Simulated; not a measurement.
CdSe with Bi replacing Cd: gradients before and after relaxing the atoms

Start: a supercell of CdSe (wurtzite type, P6_3mc) built from a COD entry (the entry's cell lengths or inner coordinates differ somewhat from later room-temperature determinations), with all atoms left at the host's positions.

Space group P3m1 (No. 156); a = 8.6000, c = 14.0400 Å, γ = 120.00°.

| site | Wyckoff | site symmetry | x | y | z |
| --- | --- | --- | --- | --- | --- |
| Bi | 1a | 3m. | 0.0000 | 0.0000 | 0.0000 |
| Cd2 | 1a | 3m. | 0.0000 | 0.0000 | 0.5000 |
| Cd3 | 3d | .m. | 0.0000 | 0.5000 | 0.0000 |
| Cd4 | 3d | .m. | 0.0000 | 0.5000 | 0.5000 |
| Cd9 | 3d | .m. | 0.1667 | 0.8333 | 0.2500 |
| Cd10 | 3d | .m. | 0.1667 | 0.8333 | 0.7500 |
| Cd15 | 1c | 3m. | 0.6667 | 0.3333 | 0.2500 |
| Cd16 | 1c | 3m. | 0.6667 | 0.3333 | 0.7500 |
| Se17 | 1a | 3m. | 0.0000 | 0.0000 | 0.1925 |
| Se18 | 1a | 3m. | 0.0000 | 0.0000 | 0.6925 |
| Se19 | 3d | .m. | 0.0000 | 0.5000 | 0.1925 |
| Se20 | 3d | .m. | 0.0000 | 0.5000 | 0.6925 |
| Se25 | 3d | .m. | 0.1667 | 0.8333 | 0.4425 |
| Se26 | 3d | .m. | 0.1667 | 0.8333 | 0.9425 |
| Se31 | 1c | 3m. | 0.6667 | 0.3333 | 0.4425 |
| Se32 | 1c | 3m. | 0.6667 | 0.3333 | 0.9425 |

One atom of each set is listed.

All values are calculated (DFT, PBE, plane waves and PAW, scalar-relativistic, 420 eV cutoff, Γ-centred 3×3×2 k-points, Fermi–Dirac smearing 0.01 eV, cell charge +1), not measured.

The largest force at the start is 1.8 eV/Å. Relaxing the ions at fixed cell moves them by 0.195 Å at most (atom 28, Se) and 0.086 Å rms.

```tsv
site	moved (Å)	first shell before	first shell after	V_zz before (10²¹ V/m²)	η before
Bi	0.003	4 Se at 2.61–2.70 Å	4 Se at 2.80–2.81 Å	7.14	0.00
Cd2	0.040	4 Se at 2.61–2.70 Å	4 Se at 2.62–2.65 Å	3.83	0.00
Cd3	0.111	4 Se at 2.61–2.70 Å	4 Se at 2.60–2.64 Å	-1.95	0.42
Cd9	0.105	4 Se at 2.61–2.70 Å	4 Se at 2.61–2.65 Å	2.02	0.92
Cd10	0.083	4 Se at 2.61–2.70 Å	4 Se at 2.60–2.67 Å	5.64	0.01
Cd15	0.080	4 Se at 2.61–2.70 Å	4 Se at 2.60–2.63 Å	2.15	0.00
Se17	0.106	3 Cd at 2.61 Å, 1 Bi at 2.70 Å	3 Cd at 2.65 Å, 1 Bi at 2.81 Å	6.46	0.00
Se19	0.011	4 Cd at 2.61–2.70 Å	4 Cd at 2.60–2.63 Å	1.08	0.68
Se25	0.003	4 Cd at 2.61–2.70 Å	4 Cd at 2.61–2.62 Å	0.75	0.31
Se26	0.195	3 Cd at 2.61–2.70 Å, 1 Bi at 2.61 Å	3 Cd at 2.64–2.67 Å, 1 Bi at 2.80 Å	6.04	0.72
Se31	0.019	4 Cd at 2.61–2.70 Å	4 Cd at 2.60–2.62 Å	-0.32	0.00
Se32	0.051	4 Cd at 2.61–2.70 Å	4 Cd at 2.61–2.64 Å	-4.32	0.00
```

Task: How do the gradients change?

Result: 

```csv
site,V_zz after,η after,change of V_zz
Bi,2.65,0.00,-4.49
Cd2,0.92,0.00,-2.91
Cd3,4.03,0.51,–
Cd9,2.83,0.55,–
Cd10,4.52,0.22,-1.12
Cd15,-1.56,0.00,-3.71
Se17,7.14,0.00,+0.68
Se19,2.33,0.16,–
Se25,1.55,0.06,+0.80
Se26,5.74,0.20,-0.30
Se31,0.64,0.00,+0.96
Se32,-0.31,0.00,+4.01
```

The largest change of V_zz along a kept axis is on Bi, from 7.14 to 2.65. In per cent, |V_zz| changes by -63 on Bi, -76 to -20 on Cd, -93 to +107 on Se (all sites that start above 0.5, bar those whose gradient vanishes or changes sign or whose main axis turns by over 40°). Where |V_zz| stays above 0.1 and the axes keep their order, η moves most on Se26, from 0.72 to 0.20. V_zz changes sign on Cd15 (same axis), Se31 (same axis). On Cd9, Cd3, Se19 the largest principal value lies along another axis in the second run, so the two V_zz can't be compared directly. The table leaves out 4 of the 16 sites, with |V_zz| up to 3.80; their tensors move by 2.69 at most along any direction. The statements above cover all sites. The host's own positions weren't relaxed first, so part of the change far from the defect can be the host's relaxation.

The defect repeats with the cell of 32 atoms, so it feels its images: sites between two images don't show the values beside a lone defect, and zeros or small values of η there can come from the images' arrangement. Cd and Se carry a gradient in the pure host already, so the values there aren't the defect's effect alone. A uniform background compensates the cell's charge. Spin–orbit coupling is left out, which by the program's warning shifts gradients at and beside heavy atoms such as Bi by some per cent, and by up to a factor of two.
Before: With a gap of 0.7 eV on this mesh, small gradients can still move by 0.1 × 10²¹ V/m² or more as the k-mesh gets denser. The neighbours have not yet relaxed around the defect (largest force 1.8 eV/Å), so a real crystal will differ.
After: The relaxation keeps the site symmetry 3m of the start, so the impurity can move only along its axis; a start off the site could end lower. With a gap of 0.8 eV on this mesh, small gradients can still move by 0.1 × 10²¹ V/m² or more as the k-mesh gets denser.

Of two timed runs behind this (inputs of 32 atoms), the shorter took 1.8 min of wall time and the longer 4.9 min, on 4 threads of Arm Neoverse V2. Launch command: `dft run input.yaml --threads 4 --pin off --max-ram 8192MiB --backend cpu --events-out ev --progress --plain --runs-dir out`. The machines were shared with other jobs. The program was a development build.
